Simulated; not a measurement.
W$_{2}$C in space group P-3m1 (No. 164; C on 1a, W on 2d) is relaxed with plane-wave PAW PBEsol. What lattice parameters of the conventional cell result?

a = 3.034 Å, c = 4.644 Å.

Give the free coordinates with the occupied sites.

In one choice of origin and axes:

```
atom  site  symmetry       x       y       z
----  ----  --------  ------  ------  ------
C       1a      -3m.  0.0000  0.0000  0.0000
W       2d       3m.  0.3333  0.6667  0.2538
```

Is it a metal or does it have a gap at this level?

No gap at this level.

The cell was relaxed with PBEsol under the symmetry of its start. The run is not spin-polarised. Scalar-relativistic: spin–orbit coupling is off unless named, which matters more the heavier the elements.

Potentials: the later of the program's two PAW sets.
